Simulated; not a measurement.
In the unnamed program at the PBEsol level (PAW), Ba in the nearly bcc (W type) structure (I4/mmm) relaxes to a = 4.877 Å, c = 4.893 Å.

Electronic character: metallic (no gap).

The cell lies within 0.08 Å of space group Im-3m (bcc (W type)), so the lower symmetry may be a remainder of the relaxation. The cell was relaxed with PBEsol under the symmetry of its start. Axis ratios of metals converge slowly with the k-mesh, so a and c are less sure than the volume. Spin–orbit coupling is left out wherever it is not named.

Potentials: the later of the program's two PAW sets.
